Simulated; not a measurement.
**Energy ranking of YLuO structures**

All numbers below come from DFT PBE, scalar-relativistic, plane waves, PAW. Settings: cutoff 420 eV, Γ-centred meshes spaced at most about 0.3 Å⁻¹, and about 0.25 Å⁻¹ or finer for metals (2π included), Gaussian smearing. No spin polarisation.

Formation energies are uncorrected and refer to the elements' standard structures at the same level (O₂ as a molecule).

Temperature and zero-point effects are left out. Larger cells and other orderings weren't all tried, so the list isn't exhaustive. For metals, differences of a few meV/atom aren't resolved.

Invented guesses were relaxed alike, and ends that match in structure were merged. ΔE counts from the first row. Coordination counts O atoms around Lu and Y (those within 1.25 times the shortest such distance or 1.15 times the sum of covalent radii; a plus sign parts nearer from farther groups; the shortest distance is added where it is long for a bond).

```tsv
#	reached from	type and space group	atoms	Å³/atom	coordination	ΔE (meV/atom)	gap on mesh (eV)
1	a cell proposed by chemical analogy	P-3m1 (No. 164)	6	23.0	Y 1 from 3.6 Å, Lu 3+1	0	0.00
2	a cell proposed by chemical analogy	P-3m1 (No. 164)	6	23.3	Y 3+1, Lu 1 from 3.6 Å	4	0.00
3	NaHS type (P2_1/m), changed on relaxing	Pmma (No. 51)	6	21.8	Y 1+2, Lu 2	9	0.00
4	a cell proposed by chemical analogy	P4/mmm (No. 123)	3	19.1	Y 4, Lu 2	32	0.00
5	MnVAs type (P4/nmm)	P4/nmm (No. 129)	6	21.8	Y 4, Lu 1	51	0.07
6	random cell	P6_3/mmc (No. 194)	6	22.3	Y 2, Lu 3	66	0.00
```

The first two are tied within the noise. The first: Space group P-3m1 (No. 164), trigonal, a = 3.646 Å, c = 11.980 Å. Y has 9 Y at 3.58–3.65 Å, 1 O at 3.63 Å and 3 Lu at 3.73 Å; around Lu lie 3 O at 2.17 Å, 1 O at 2.37 Å, 9 Lu at 3.59–3.65 Å and 3 Y at 3.73 Å; O is surrounded by 3 Lu at 2.17 Å, 1 Lu at 2.37 Å, 3 O at 2.79 Å, 1 Y at 3.63 Å and 6 O at 3.65 Å. Its energy over the elements is −1.88 eV/atom. A negative formation energy is needed for stability but isn't enough: competing phases decide. An observed structure of this formula, if there is one, may be missing.

```cif
data_structure
_symmetry_space_group_name_H-M 'P-3m1'
_symmetry_Int_Tables_number 164
_cell_length_a 3.6459
_cell_length_b 3.6459
_cell_length_c 11.9801
_cell_angle_alpha 90.000
_cell_angle_beta 90.000
_cell_angle_gamma 120.000
_cell_volume 137.91
loop_
_atom_site_label
_atom_site_type_symbol
_atom_site_symmetry_multiplicity
_atom_site_Wyckoff_symbol
_atom_site_fract_x
_atom_site_fract_y
_atom_site_fract_z
_atom_site_occupancy
Y1 Y 2 d 0.66667 0.33333 0.37913 1
Lu1 Lu 2 d 0.33333 0.66667 0.12160 1
O1 O 2 d 0.66667 0.33333 0.07632 1
```

The second: Space group P-3m1 (No. 164), trigonal, a = 3.689 Å, c = 11.857 Å. Around Y lie 3 O at 2.20 Å, 1 O at 2.42 Å, 9 Y at 3.66–3.69 Å and 3 Lu at 3.73 Å; around Lu lie 3 Lu at 3.47 Å, 1 O at 3.63 Å, 6 Lu at 3.69 Å and 3 Y at 3.73 Å; O has 3 Y at 2.20 Å, 1 Y at 2.42 Å, 3 O at 2.83 Å and 1 Lu at 3.63 Å. Counting O atoms around Lu and Y, the first has Y 1 from 3.6 Å, Lu 3+1 and the second has Y 3+1, Lu 1 from 3.6 Å. Cells relaxed within their symmetry can be saddle points.
